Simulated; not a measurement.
ZnO (wurtzite, space group No. 186), plane-wave PAW PBEsol, all energies at zero smearing, with the estimated change up to a 700 eV cutoff added, with one set of potentials and settings (totals compare only within such a set). Cell of 4 atoms (2 Zn, 2 O): -7684.283 eV.

| element | reference phase | E (eV/atom) |
|---|---|---|
| Zn | P6_3/mmc, 2 atoms in the cell | -3280.9105 |
| O | C2/m, 4 atoms in the cell, spin-polarised | -558.3609 |

Formation energy per atom, worked out: (-7684.283 − 2×(-3280.9105) − 2×(-558.3609))/4 = -1.435 eV/atom (-138 kJ per mol of atoms), at 0 K, without zero-point energy or fitted corrections.

Space group P6_3mc (wurtzite). Symmetry was held in the PBEsol relaxation. The references are the lowest solids computed at this level, not always the standard phases (solids in place of the gases).

Potentials: the earlier of the program's two PAW sets. The files were generated under PBE; for other functionals the program regenerates the frozen cores, and for LDA and PBEsol the local potential too.
